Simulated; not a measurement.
Polymorphs of CeO2, each relaxed with LDA in a plane-wave PAW code:

A: rutile (P4_2/mnm)
a = 5.0255 Å, b = 5.0255 Å, c = 3.5917 Å, α = 90.00°, β = 90.00°, γ = 90.00°

```csv
atom,site,symmetry,x,y,z
Ce,2a,m.mm,0.0000,0.0000,0.0000
O,4f,m.2m,0.3129,0.3129,0.0000
```

B: fluorite (Fm-3m)
a = b = c = 5.359 Å, α = β = γ = 90.00°

```
atom  site  symmetry       x       y       z
----  ----  --------  ------  ------  ------
Ce      4a      m-3m  0.0000  0.0000  0.0000
O       8c      -43m  0.2500  0.2500  0.2500
```

Task: Order them by energy per atom at 0 K (lowest first) at the level LDA.

Result: B (+0 meV/atom), A (+220 meV/atom)

Task: Give each one's gap.

Result: A 2.21 eV; B 2.02 eV.

Caveat: Ce is formally 4+ here, with an empty 4f shell. Not the usual ambient phase: A. All cells were relaxed under the symmetry of their starts (and spin orders); stability against distortions was not tested throughout. Rows with no word on spin ran without spin polarisation. No Hubbard U is applied. Scalar-relativistic: spin–orbit coupling is off unless named, which matters more the heavier the elements.

Energies hold the estimated change up to a 700 eV cutoff; steps of a few meV lie near the error of the meshes.

Potentials: the later of the program's two PAW sets.
